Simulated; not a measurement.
In DFT-PBE with PAW potentials, HfTe₂ in the CdI2 type structure (P-3m1) relaxes to a = 3.980 Å, c = 7.201 Å. Hf has 6 nearest neighbours from 2.90 Å (octahedral); Te has 3 nearest neighbours from 2.90 Å (trigonal pyramidal). Its formation energy from the elements is -0.83 eV/atom, with no fitted shifts.

Electronic character: metallic (no gap).

The first step of the workflow began from a Materials Project structure, measured or hypothetical; the Crystallography Open Database copy checked does not list it. Its standing as an ambient phase is unchecked. The cell was relaxed with PBE under the symmetry of its start; whether a distortion lowers the energy is not shown. No spin polarisation was allowed. A crystal of weakly bound layers computed without a dispersion correction: the cell and the soft elastic constants depend strongly on that. The references are the lowest solids computed at this level, not always the standard phases. Scalar-relativistic: spin–orbit coupling is off unless named, which matters more the heavier the elements.

Potentials: the earlier of the program's two PAW sets.
